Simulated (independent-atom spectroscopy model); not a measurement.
**X-ray reflectivity of Rh / GaN**

Model calculation of the specular X-ray reflectivity by Parratt recursion with Névot-Croce roughness and Henke factors; no beam divergence or background; θ is the grazing angle of incidence, not 2θ. Photon energy 8047.8 eV; layers from the top.

| layer | density (g/cm³) | thickness (nm) | roughness of its top (nm) |
| --- | --- | --- | --- |
| Rh | 12.25 | 7.93 | 0.99 |
| GaN | 6.15 | substrate | 0.32 |

| θ (°) | log₁₀ R |
| --- | --- |
| 0.1 | -0.02 |
| 0.15 | -0.03 |
| 0.2 | -0.04 |
| 0.25 | -0.05 |
| 0.3 | -0.07 |
| 0.35 | -0.12 |
| 0.4 | -0.20 |
| 0.45 | -0.31 |
| 0.5 | -0.49 |
| 0.55 | -0.76 |
| 0.6 | -1.13 |
| 0.65 | -1.66 |
| 0.7 | -2.45 |
| 0.75 | -3.07 |
| 0.8 | -2.54 |
| 0.85 | -2.33 |
| 0.9 | -2.30 |
| 0.95 | -2.38 |
| 1 | -2.55 |
| 1.05 | -2.80 |
| 1.1 | -3.17 |
| 1.15 | -3.70 |
| 1.2 | -4.33 |
| 1.25 | -4.13 |
| 1.3 | -3.80 |
| 1.35 | -3.64 |
| 1.4 | -3.61 |
| 1.45 | -3.65 |
| 1.5 | -3.75 |
| 1.55 | -3.90 |
| 1.6 | -4.08 |
| 1.65 | -4.27 |
| 1.7 | -4.41 |
| 1.75 | -4.47 |
| 1.8 | -4.48 |
| 1.85 | -4.48 |
| 1.9 | -4.50 |
| 1.95 | -4.54 |
| 2 | -4.60 |
| 2.05 | -4.67 |
| 2.1 | -4.75 |
| 2.15 | -4.84 |
| 2.2 | -4.91 |
| 2.25 | -4.97 |
| 2.3 | -5.03 |
| 2.35 | -5.08 |
| 2.4 | -5.13 |
| 2.45 | -5.18 |
| 2.5 | -5.24 |
| 2.55 | -5.30 |

The reflectivity stays below one half from 0.45° on. Away from its ends the grid shows 2 minima deeper than 0.02 in log₁₀ R, and log₁₀ R is -5.3 at 2.55°.
